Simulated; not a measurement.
Consider the following.

SrZrO₃ (cubic perovskite, space group No. 221), a = b = c = 4.137 Å, α = β = γ = 90.00°.

This is the HSE06-relaxed structure.

All from the unnamed program at the HSE06 level (PAW), unless another level is named. Give the Bader charges.

Sr +1.66, Zr +2.70, O -1.45 e.

Space group Pm-3m (cubic perovskite). The workflow started from a Materials Project entry (that database holds measured and hypothetical structures alike); the Crystallography Open Database files this formula in space group No. 221, but the cells were not matched. Whether it is the stable phase at ambient conditions was not checked. The cell was relaxed with HSE06 under the symmetry of its start; whether a distortion lowers the energy is not shown. No spin polarisation was allowed.

Potentials: the later of the program's two PAW sets.
